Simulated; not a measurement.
Computed properties of AgI

AgI:
```xyz
2
Lattice="0.0000 3.0777 3.0777 3.0777 0.0000 3.0777 3.0777 3.0777 0.0000" Properties=species:S:1:pos:R:3 pbc="T T T"
Ag     0.0000     0.0000     0.0000
I      3.0777     3.0777     3.0777
```

Space group Fm-3m (No. 225), rock salt; conventional cell a = b = c = 6.1555 Å, α = β = γ = 90.00°.

Method: HSE06 (plane waves, PAW). Geometry: relaxed at this level of theory. Other levels are named where they apply.

**Cell and energy**

```
Item                  Value
---------------  ----------
Volume per atom    29.15 Å³
Density          6.69 g/cm³
```

**Electronic structure**

```
Property                                                                                           Value
----------------------------------------  --------------------------------------------------------------
Band gap                                                                              1.86 eV (indirect)
Valence-band maximum                                                                                at L
Conduction-band minimum                                                      at X (3 equivalent valleys)
Smallest direct gap on the standard path                                                         3.38 eV
Gap with spin–orbit coupling              1.57 eV (at the special points and the edges found without it)
```

**Mechanics**

```
Property                              Result
----------------------------------  --------
Bulk modulus (Birch–Murnaghan fit)  34.3 GPa
Pressure derivative B′                   5.5
```

**Charges**

```
Property                    Result
-------------  -------------------
Bader charges  Ag +0.42, I -0.42 e
```

This is a known high-pressure phase of the composition, computed here at zero pressure and temperature. Symmetry was held in the HSE06 relaxation; its stability against distortions is not shown here. No spin polarisation was allowed. The hybrid was solved on a coarse mesh, the path and, where they were found, the r²SCAN edge points; its band edges are the extreme levels among these. Scalar-relativistic: spin–orbit coupling is off unless named, which matters more the heavier the elements.

Potentials: the earlier of the program's two PAW sets.
